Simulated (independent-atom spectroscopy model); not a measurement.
Simulated for a thin foil from relativistic binary-encounter-Bethe cross sections with tabulated yields, Coster-Kronig feeding and branching; no absorption or detector response. Only a fixed set of main lines is modelled (Kα, Kβ; from Sc Lℓ, Lη, Lα, Lβ1-4,6,15, Lγ1-3; from Gd Mα and Mβ, which are rough), and Siegbahn partners within 80 eV are merged at their weighted mean. Lines under 0.5 % are left out. Conditions: 100 keV beam, spectrum up to 40 keV.

**Question.** Every element of the compound shows at least one peak. Which elements are present, and in what ratio?

```
energy (keV)  relative intensity
       0.525               100.0
       1.120                 2.2
       1.155                0.82
       1.282                46.7
       1.291                31.6
       1.317                19.7
       1.328                12.0
       1.384                 2.7
       5.743                 1.7
       6.491                40.7
       7.204                 3.4
       7.248                17.7
       7.370                 4.7
       7.636                 6.9
       8.426                 3.1
       8.737                 2.0
      10.532                32.2
      11.724                 4.7
```

In this model the signal per atom, relative to the largest, is 0.535 for the peak at 0.525, 1.00 for the peak at 1.282, 0.870 for the peak at 6.491.

**Answer.** DyAsO₄. Assignments: 0.525 O Kα1,2, 1.120 As Lℓ, 1.155 As Lη, 1.282 As Lα1,2, 1.291 Dy Mα1,2, 1.317 As Lβ1, 1.328 Dy Mβ, 1.384 As Lβ3,4, 5.743 Dy Lℓ, 6.491 Dy Lα1,2, 7.204 Dy Lβ4, 7.248 Dy Lβ1, 7.370 Dy Lβ3, 7.636 Dy Lβ2,15, 8.426 Dy Lγ1, 8.737 Dy Lγ2,3, 10.532 As Kα1,2, 11.724 As Kβ1,3. Intensity over signal per atom gives O 100.0/0.535 ≈ 190, As 46.7/1.00 ≈ 47, Dy 40.7/0.870 ≈ 47, in the ratio 4 : 1 : 1.
